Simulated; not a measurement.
AlP in space group P6_422 (No. 181; Al on 3c, P on 3d) at seven volumes, DFT-PBEsol with PAW potentials, shape and atoms relaxed at each. One row is withheld.

| V (Å³/atom) | P (GPa) | gap on the k-mesh (eV) |
|---|---|---|
| 16.554 | ? | ? |
| 17.100 | 6.74 | 0.73 |
| 17.646 | 3.11 | 0.80 |
| 18.192 | 0.00 | 0.84 |
| 18.737 | -2.67 | 0.87 |
| 19.283 | -4.95 | 0.90 |
| 19.829 | -6.90 | 0.92 |

Question: Fit the shown pressures and predict the withheld one.

Answer: P = (3/2)B₀(x^(7/2) − x^(5/2))[1 + (3/4)(B′ − 4)(x − 1)] with x = (V₀/V)^(2/3). Least squares on the six rows gives V₀ = 18.191 Å³/atom, B₀ = 95.8 GPa, B′ = 4.17. At V = 16.554, x = 1.0649 and P = 11.00 GPa. The run itself gave 10.97 GPa.

Question: Do the same for the gap.

Answer: A parabola in y = ln(V/V₀) gives E_g = 0.84 + (1.4)y + (-5)y² eV; at y = -0.0943 that is 0.66 eV. The run gave 0.64 eV.

The start of the workflow was typed in or built on a structure type; neither database checked (COD, Materials Project) lists it. It is not the phase usual at ambient conditions (space group No. 216). The PBEsol relaxation kept the symmetry of its start; of distortions, only those at the zone centre were tested.

Potentials: the earlier of the program's two PAW sets. The files were generated under PBE; for other functionals the program regenerates the frozen cores, and for LDA and PBEsol the local potential too.
